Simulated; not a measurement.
# How far is this LaTaTl3 from the hull?

Theory: DFT PBE, scalar-relativistic, plane waves, PAW. Settings: cutoff 420 eV, Γ-centred meshes spaced at most about 0.3 Å⁻¹, and about 0.25 Å⁻¹ or finer for metals (2π included), Gaussian smearing. No spin polarisation.

Energies over the elements count from the elements' standard structures at the same level, with no fitted energy shifts.

All energies are static (0 K, no zero-point motion). Spin–orbit coupling, which can matter for Ta and Tl, is left out.

The competitors are the elements and 5 reference phases of this chemical system (from databases or known types: La3Tl, La3Tl5, La5Tl3, LaTl, LaTl3), relaxed at the same level; other known phases may be missing.

The candidate was reached from: RbCaBr3 type (Pm-3m).

```xyz
5
Lattice="5.4131 0.0000 0.0000 0.0000 5.4131 0.0000 0.0000 0.0000 5.4131" Properties=species:S:1:pos:R:3 pbc="T T T"
La    2.7065    2.7065    2.7065
Ta    0.0000    0.0000    0.0000
Tl    2.7065    0.0000    0.0000
Tl    0.0000    2.7065    0.0000
Tl    0.0000    0.0000    2.7065
```

The lowest competing mixture at this composition:

```
phase      space group             source  share of atoms  ΔE_f (eV/atom)
   Ta                -            element          0.2000         -0.0011
LaTl3  Pm-3m (No. 221)  Materials Project          0.8000          -0.346
```

The lowest database cell of Ta (-0.0011) lies slightly below the reference, hence the non-zero entry.

Task: What are the hull's energy here, the candidate's formation energy and its margin?

Result: The hull lies at -0.277 eV/atom, the weighted sum of the last column. The candidate has 0.319 eV/atom, which is 0.60 eV/atom above it. The candidate matches no cell in the subsets of the Crystallography Open Database and the Materials Project at hand. The margin is far too high for a likely synthesis. 
